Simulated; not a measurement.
Starting cell, TiS2 (CdI2 type):

```
TiS2
1.0
    6.81995     0.00000     0.00000
   -1.70499     2.95313     0.00000
    0.00000     0.00000     5.74070
Ti S
2 4
Direct
  0.00000   0.00000   0.00000
  0.50000   0.00000   0.00000
  0.16667   0.66667   0.24491
  0.66667   0.66667   0.24491
  0.33333   0.33333   0.75509
  0.83333   0.33333   0.75509
```

Scan: atom 3 (S, nearest neighbour Ti at 2.419 Å; its periodic images, 3.4 Å or more away, move with it) is displaced along Cartesian x, direction (1.000, 0.000, 0.000) in Cartesian axes, by s. The other atoms stay.

All values below come from r2SCAN+rVV10 (plane waves to 500 eV, PAW, scalar-relativistic). k mesh 13×13×7 (Γ-centred), Fermi-Dirac smearing 0.05 eV. The energy includes the smearing's −TS. TiS2 is run without spin polarisation. TiS2 was relaxed with its symmetry unable to fall. The zero of ΔE is the undisplaced structure.

The scan covers s from -0.240 to 0.240 Å in 11 points.

Problem. Is this a single well or a double well?

Solution. A single well with its minimum at or next to zero displacement.

Problem. What is the force constant k = d²E/ds² of this move at s = 0?

Solution. 6.74 eV/Å².

(A displaced cell: forces are minus the slopes of the energy, force constants its curvatures, and phonons follow from these.)
